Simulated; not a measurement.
Calculated with an electronic-structure code: Nb2CS2, vacancy hop by nudged elastic band

The input file (plane waves):

```yaml
crystal:
  lattice:
    - [3.26995198, 5.66372297, -1.1e-07]
    - [-3.26995198, 5.66372297, -1.1e-07]
    - [0.0, -1.88790749, 8.47784504]
  atoms:
    - { symbol: Nb, position: [0.18720107, 0.18658822, 0.12035494] }
    - { symbol: Nb, position: [0.31460791, 0.30805363, 0.87921556] }
    - { symbol: S, position: [0.11422799, 0.11793448, 0.68899965] }
    - { symbol: S, position: [0.38826047, 0.38152908, 0.31084891] }
    - { symbol: C, position: [-3.22e-05, 0.00175361, 0.00035407] }
    - { symbol: Nb, position: [0.31042629, 0.81503639, 0.88165032] }
    - { symbol: S, position: [0.11648736, 0.61333645, 0.69110916] }
    - { symbol: S, position: [0.38398064, 0.88302634, 0.31051403] }
    - { symbol: C, position: [0.00010573, 0.49906117, 0.00041912] }
    - { symbol: Nb, position: [0.69079029, 0.18327199, 0.12425127] }
    - { symbol: Nb, position: [0.81143476, 0.31829702, 0.87807771] }
    - { symbol: S, position: [0.61065434, 0.12280259, 0.69289262] }
    - { symbol: S, position: [0.88262795, 0.38792182, 0.3108591] }
    - { symbol: C, position: [0.50232037, -0.00066027, -6.008e-05] }
    - { symbol: Nb, position: [0.68489323, 0.6893662, 0.12057889] }
    - { symbol: Nb, position: [0.81386251, 0.81525874, 0.88128911] }
    - { symbol: S, position: [0.61365704, 0.61543684, 0.68904288] }
    - { symbol: S, position: [0.88506037, 0.88322907, 0.31051229] }
    - { symbol: C, position: [0.50096568, 0.49419694, -0.00058566] }
kpoints:
  mp_grid: { grid: [3, 3, 2] }
magnetization:
  spin_polarized: false
scf:
  occupations: { method: gaussian, width: 0.1 }
hamiltonian:
  pseudopotentials: { kind: paw }
  xc: pbe
basis:
  ecutwfc: 420
neb:
  images: 3
  relax_end_points: true
  climbing: true
  f_tol: 0.1
  max_iterations: 40
  order_check: false
  final_atoms:
    - { symbol: Nb, position: [0.18720107, 0.18658822, 0.12035494] }
    - { symbol: Nb, position: [0.31460791, 0.30805363, 0.87921556] }
    - { symbol: S, position: [0.11422799, 0.11793448, 0.68899965] }
    - { symbol: S, position: [0.38826047, 0.38152908, 0.31084891] }
    - { symbol: C, position: [-3.22e-05, 0.00175361, 0.00035407] }
    - { symbol: Nb, position: [0.31042629, 0.81503639, 0.88165032] }
    - { symbol: S, position: [0.11648736, 0.61333645, 0.69110916] }
    - { symbol: S, position: [0.38398064, 0.88302634, 0.31051403] }
    - { symbol: C, position: [0.00010573, 0.49906117, 0.00041912] }
    - { symbol: Nb, position: [1.1810095, -0.31175169, 0.11589166] }
    - { symbol: Nb, position: [0.81143476, 0.31829702, 0.87807771] }
    - { symbol: S, position: [0.61065434, 0.12280259, 0.69289262] }
    - { symbol: S, position: [0.88262795, 0.38792182, 0.3108591] }
    - { symbol: C, position: [0.50232037, -0.00066027, -6.008e-05] }
    - { symbol: Nb, position: [0.68489323, 0.6893662, 0.12057889] }
    - { symbol: Nb, position: [0.81386251, 0.81525874, 0.88128911] }
    - { symbol: S, position: [0.61365704, 0.61543684, 0.68904288] }
    - { symbol: S, position: [0.88506037, 0.88322907, 0.31051229] }
    - { symbol: C, position: [0.50096568, 0.49419694, -0.00058566] }
```

The command:

```bash
dft run input.yaml --threads 4 --pin off --max-ram 8192MiB --backend cpu --events-out ev --progress --plain --runs-dir out
```

Origin of the cell: a database entry, scaled a little.

The cell is 2×2×1 cells of Nb2CS2 with one Nb taken out; atom 10 (Nb) hops into the empty site, 3.22 Å away before the end points are relaxed. All atoms were shaken by about 0.02 Å first.

Output (shortened):

```
Warning: neb: disabling space-group detection — the band's intermediate images generally break the endpoint symmetry, so no spatial operation reduces the k-mesh or symmetrises the density, ex […]
Pseudopotentials: kind: paw
Pseudopotential: Nb, paw, valence charge 13, recommended cutoff 420 eV (normal), Nb.paw
Pseudopotential: S, paw, valence charge 6, recommended cutoff 420 eV (normal), S.paw
Pseudopotential: C, paw, valence charge 4, recommended cutoff 420 eV (normal), C.paw
Functional definition: PBE
  exchange = pbe_x(kappa = kappa, mu = beta*pi^2/3)
  correlation = pbe_c(beta = beta)
parallel-image band execution: 3 concurrent image workers
NEB image 0
Crystal: 19 atoms, lattice volume = 314.021 Å³
Basis set: ecut = 420 eV, 6105 PW (Γ), exchange–correlation on 90×90×120 points (8 copies of the dense FFT grid, shifted against one another)
[… 9 lines left out …]
Initial density: superposition of atomic densities (neutral atoms: chi_scale 0, normalization atom), corrected by the library's trained network
Functional: x = pbe(κ = 0.804, μ = 0.219515), c = pbe(β = 0.066725)
SCF iter   1: F=—  HF=-40095.199276 eV  Δρ=6.11e-3  dr2=3.82e-1  defer=6
SCF iter   2: F=—  HF=-40095.171708 eV  Δρ=2.54e-3  dr2=2.52e-2  defer=14
SCF iter   3: F=—  HF=-40095.168253 eV  Δρ=1.17e-3  dr2=1.32e-2  defer=14
[… 3 lines left out …]
SCF iter   7: F=—  HF=-40095.165567 eV  Δρ=1.48e-5  dr2=1.34e-6  defer=14
SCF iter   8: F=—  HF=-40095.165567 eV  Δρ=4.82e-6  dr2=1.21e-7  defer=14
SCF iter   9: F=-40095.165567 eV  HF=-40095.165567 eV  Δρ=1.34e-6  dr2=9.38e-9
NEB iter   1: max|band force component| = 2.581e1 eV/Å  barrier→ = 13.8183 eV  barrier← = 13.8183 eV  Δτ_max = 0.1976 Å  (46 SCF iters)
NEB iter   2: max|band force component| = 1.123e1 eV/Å  barrier→ = 8.3193 eV  barrier← = 8.3194 eV  Δτ_max = 0.1982 Å  (27 SCF iters)
NEB iter   3: max|band force component| = 7.639e0 eV/Å  barrier→ = 4.8632 eV  barrier← = 4.8632 eV  Δτ_max = 0.2000 Å  (24 SCF iters)
NEB iter   4: max|band force component| = 2.900e0 eV/Å  barrier→ = 2.9637 eV  barrier← = 2.9638 eV  Δτ_max = 0.2000 Å  (23 SCF iters)
NEB iter   5: max|band force component| = 6.379e0 eV/Å  barrier→ = 4.2615 eV  barrier← = 4.2615 eV  Δτ_max = 0.0997 Å  (24 SCF iters)
NEB iter   6: max|band force component| = 3.299e0 eV/Å  barrier→ = 2.7933 eV  barrier← = 2.7934 eV  Δτ_max = 0.1226 Å  (22 SCF iters)
NEB iter   7: max|band force component| = 6.592e-1 eV/Å  barrier→ = 2.4514 eV  barrier← = 2.4515 eV  Δτ_max = 0.0595 Å  (22 SCF iters)
NEB iter   8: max|band force component| = 1.419e-1 eV/Å  barrier→ = 2.3988 eV  barrier← = 2.3988 eV  CI = image 2  Δτ_max = 0.0263 Å  (19 SCF iters)
NEB iter   9: max|band force component| = 1.309e-1 eV/Å  barrier→ = 2.3883 eV  barrier← = 2.3884 eV  CI = image 2  Δτ_max = 0.0327 Å  (19 SCF iters)
NEB iter  10: max|band force component| = 1.711e-1 eV/Å  barrier→ = 2.3835 eV  barrier← = 2.3835 eV  CI = image 2  Δτ_max = 0.0102 Å  (19 SCF iters)
NEB iter  11: max|band force component| = 4.793e-2 eV/Å  barrier→ = 2.3816 eV  barrier← = 2.3816 eV  CI = image 2  Δτ_max = 0.0000 Å  (18 SCF iters)
--- NEB band (5 images, 11 band iterations, 263 SCF iterations, 105 more in tests of the images' electronic states and relaxations of end points) ---
  forward barrier  = 2.381592 eV
  backward barrier = 2.381633 eV
  lagrangian_above_aufbau_ev (what the smearing adds, to first order; not taken off the barriers): saddle image -0.018441 eV, end points -0.023467 and -0.023649 eV
  climbing image's point = of an order that was not read
  energies are F+E_penalty+E_count in eV, relative to image 0
  image     s (Å)  Δ vs image 0  max|band force component| (eV/Å)
      0    0.0000      0.000000                                 —
      1    1.1065      1.463741                          4.793e-2
  *   2    2.2127      2.381592                          4.295e-2
      3    3.3190      1.463986                          4.776e-2
      4    4.4256     -0.000042                                 —
```

The converged band:

| image | path over all atoms (Å) | ΔF (eV) | Nb x | y | z (Å) |
| --- | --- | --- | --- | --- | --- |
| 0 | 0.00 | 0.000 | 1.63 | 4.68 | 1.29 |
| 1 | 1.11 | 1.464 | 2.33 | 4.63 | 1.54 |
| 2 | 2.21 | 2.382 | 3.27 | 4.86 | 1.73 |
| 3 | 3.32 | 1.464 | 4.21 | 4.63 | 1.54 |
| 4 | 4.43 | 0.000 | 4.90 | 4.68 | 1.29 |

Highest image (2), forces in eV/Å:

```xyz
19
Lattice="3.270 5.664 0.000 -3.270 5.664 0.000 0.000 -1.888 8.478" Properties=species:S:1:pos:R:3:forces:R:3 pbc="T T T" image=2
Nb   -0.002    2.112    1.244    0.000    0.025   -0.038
Nb   -0.002    2.039    7.369    0.000   -0.007    0.020
S    -0.002    0.173    5.640    0.000    0.004    0.004
S    -0.002    3.509    2.986    0.000    0.013    0.018
C    -0.002    0.150   -0.165   -0.001    0.002    0.018
Nb   -1.640    4.784    7.183   -0.011   -0.027   -0.002
S    -1.621    2.889    5.678    0.010    0.010   -0.003
S    -1.638    6.239    2.595   -0.024   -0.027   -0.014
C    -1.658    2.903    0.031    0.012    0.003   -0.010
Nb    3.268    4.859    1.732   -0.004    0.043    0.036
Nb    1.636    4.784    7.183    0.011   -0.027   -0.002
S     1.617    2.889    5.678   -0.010    0.010   -0.003
S     1.634    6.240    2.595    0.028   -0.031   -0.016
C     1.654    2.903    0.031   -0.012    0.003   -0.010
Nb   -0.002    7.506    1.098    0.000    0.017   -0.011
Nb   -0.002    7.655    7.340    0.000    0.023   -0.004
S    -0.002    5.822    5.608    0.000   -0.004    0.019
S    -0.002    8.798    3.217   -0.001    0.003   -0.010
C    -0.002    5.848   -0.187    0.000   -0.033    0.011
```

Barrier of this path: 2.38 eV forwards, 2.38 eV backwards, after 11 band iterations.

Caveats: no moments, though an odd count or open d shells may carry them; the k mesh is coarse if the cell is a metal; a small cell with a neutral vacancy and no spin, whose shape can make like sites unlike; the cell is held at a rescaled volume, and strain moves barriers; the hop was drawn among near neighbours and need not be the easiest path; few images and a loose tolerance, and neither the top nor the ends were tested for their order.

The run took 320 s of wall time on 4 CPU thread(s) of a shared host, from the program's own first density.
